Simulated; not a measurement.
YN:
```yaml
crystal:
  lattice:
    - [0.00000, 2.42808, 2.42808]
    - [2.42808, 0.00000, 2.42808]
    - [2.42808, 2.42808, 0.00000]
  atoms:
    - { symbol: N, position: [0.00000, 0.00000, 0.00000] }
    - { symbol: Y, position: [0.50000, 0.50000, 0.50000] }
```

Relaxed with PBEsol. Special points in fractions of this cell's reciprocal vectors: Γ (0.000, 0.000, 0.000); X (0.500, 0.000, 0.500); U (0.625, 0.250, 0.625); K (0.375, 0.375, 0.750); L (0.500, 0.500, 0.500); W (0.500, 0.250, 0.750).

Q: List the band energies nearest the valence-band maximum at these points for plane-wave PAW PBEsol with spin–orbit coupling.

A: In eV from the valence-band maximum; about four levels below and three above (degenerate sets whole), none deeper than 8.9 eV; points with the same levels are listed once.

```
k                    below                above
-  -----------------------  -------------------
Γ      0.00 0.00 0.00 0.00  3.09 3.09 3.09 3.09
X  -0.44 -0.44 -0.34 -0.34  0.05 0.05 6.98 6.98
U  -1.61 -1.61 -1.35 -1.35  2.40 2.40 6.33 6.33
L  -2.35 -2.35 -2.34 -2.34  5.76 5.76 6.45 6.45
W  -1.64 -1.64 -1.50 -1.50  3.98 3.98 4.01 4.01
```

Space group Fm-3m (rock salt). Symmetry was held in the PBEsol relaxation. The run is not spin-polarised.

Potentials: the later of the program's two PAW sets.
